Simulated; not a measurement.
B$_{2}$C:
```
B2C
1.0
    3.91374     0.00000     0.00000
    0.00000     3.91374     0.00000
    0.00000     0.00000    28.00000
C B
2 4
Direct
  0.00000   0.00000   0.50000
  0.50000   0.50000   0.50000
  0.15505   0.65505   0.51942
  0.84495   0.34495   0.51942
  0.65505   0.84495   0.48058
  0.34495   0.15505   0.48058
```
The layer is periodic in x and y and isolated along z.

Relaxed with r²SCAN+D4. Special points in fractions of this cell's reciprocal vectors: M (0.500, 0.500, 0.000); Γ (0.000, 0.000, 0.000); X (0.000, 0.500, 0.000).

### Question
List the band energies nearest the valence-band maximum at these points for plane-wave PAW r²SCAN+D4.

### Answer
In eV from the valence-band maximum; about four levels below and three above (degenerate sets whole), none deeper than 8.9 eV; … stands for higher levels left out; points with the same levels are listed once.

```csv
k,below,above
M,-2.21 -2.21 -1.64 -1.64,3.22 3.22 …
Γ,-3.10 -3.10 -1.75 -1.54,1.69 3.91 4.01 4.01
X,-4.33 -4.33 -0.05 -0.05,2.46 2.46 4.55 4.55
```

Space group P-42_1m (buckled pentagonal (penta-graphene)-type). The layer was typed in or built on a layer type; whether it exists free-standing was not checked. The cell was relaxed with r²SCAN+D4 under the symmetry of its start; its stability against distortions is not shown here.

Potentials: the later of the program's two PAW sets.
